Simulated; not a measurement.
A structure of AlAs relaxed with PBEsol (plane waves to 420 eV, PAW, scalar-relativistic); single points at other levels follow on the same geometry (PAW; HSE06 at 420 eV on a 6×6×4 k-mesh; no spin-orbit coupling). Space group P6₃mc (No. 186).

```
AlAs
1.0
    4.00304     0.00000     0.00000
   -2.00152     3.46674     0.00000
    0.00000     0.00000     6.58142
Al As
2 2
Direct
  0.66667   0.33333   0.99982
  0.33333   0.66667   0.49982
  0.66667   0.33333   0.62538
  0.33333   0.66667   0.12538
```

```
level   gap (eV)      kind           conduction minimum
------  --------  --------  ---------------------------
PBEsol      1.64  indirect  20 % of the way from L to M
HSE06          …         –                            …
```

Q: Some entries are withheld; supply them.

A: 
- HSE06, gap (eV): 2.41
- HSE06, conduction minimum: M

HSE06 gaps come from a coarse mesh plus a few chosen points, so they may be too large. No spin polarisation in the result.

The run could not lose the symmetry of its start.

The first start was generated by placing the elements on the sites of a structure type. Materials Project lists a structure of AlAs in the same space group, P6₃mc (No. 186); the sites were not compared with it, nor with measured phases. Known forms of AlAs include space group No. 216.
